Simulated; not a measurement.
Is this SnSe3 stable against decomposition?

Theory: DFT PBE, scalar-relativistic, plane waves, PAW. All cells share a 420 eV cutoff and Γ-centred k meshes spaced at most about 0.3 Å⁻¹ (about 0.25 or finer for metals, 2π included). No spin polarisation.

Energies over the elements count from the elements' standard structures at the same level, with no fitted energy shifts. The references include grey tin.

Temperature and zero-point effects are left out. Weakly bound directions are ill-defined at this level, which has no dispersion term (SnSe2 P-3m1). The reference form of Se is held partly by dispersion forces, which this level lacks.

The competitors are the elements and 3 reference phases of this chemical system (from databases or known types: Sn3Se, SnSe, SnSe2), relaxed at the same level; other known phases may be missing.

The candidate was reached from: random cell.

```
CELL_PARAMETERS angstrom
3.22496 0.00000 0.00000
-1.61248 2.79290 0.00000
0.00000 0.00000 10.84266
ATOMIC_POSITIONS crystal
Sn 0.00000 0.00000 0.00000
Se 0.00000 0.00000 0.73360
Se 0.00000 0.00000 0.26640
Se 0.00000 0.00000 0.50000
```

Question: Where does it stand against these competitors?

Answer: Not stable. Its formation energy is 0.283 eV/atom. The lowest competing mixture at this composition is this:

```csv
phase,space group,source,share of atoms,ΔE_f (eV/atom)
Se,-,element,0.2500,0.000
SnSe2,P-3m1 (No. 164),COD,0.7500,-0.342
```

The mixture lies at -0.257 eV/atom, and the candidate lies 0.54 eV/atom above it. The candidate matches no cell in the subsets of the Crystallography Open Database and the Materials Project at hand. The margin is far too high for a likely synthesis. It holds Se–Se units of three or more atoms (shortest 2.53 Å).
